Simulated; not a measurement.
Data:

KF:
```cif
data_FK
_chemical_formula_sum 'K1 F1'
_space_group_name_H-M_alt 'Pm-3m'
_space_group_IT_number 221
_space_group_name_Hall '-P 4 2 3'
_cell_length_a 3.17935
_cell_length_b 3.17935
_cell_length_c 3.17935
_cell_angle_alpha 90.000
_cell_angle_beta 90.000
_cell_angle_gamma 90.000
loop_
_atom_site_label
_atom_site_type_symbol
_atom_site_symmetry_multiplicity
_atom_site_Wyckoff_symbol
_atom_site_fract_x
_atom_site_fract_y
_atom_site_fract_z
_atom_site_occupancy
K1 K 1 a 0.00000 0.00000 0.00000 1
F1 F 1 b 0.50000 0.50000 0.50000 1
```

This is the r²SCAN-relaxed structure.

### Question
All from DFT-r²SCAN with PAW potentials, unless another level is named. Predict the Born charges (a third of the trace).

### Answer
K +1.17, F -1.17 e.

### Question
And the electronic dielectric constant ε∞ (DFPT)?

### Answer
2.11.

The workflow started from a Materials Project entry (that database holds measured and hypothetical structures alike); the Crystallography Open Database copy checked does not list it. It is not the phase usual at ambient conditions (space group No. 225). The cell was relaxed with r²SCAN under the symmetry of its start; phonons on a q-mesh show no instability.

Potentials: the later of the program's two PAW sets.
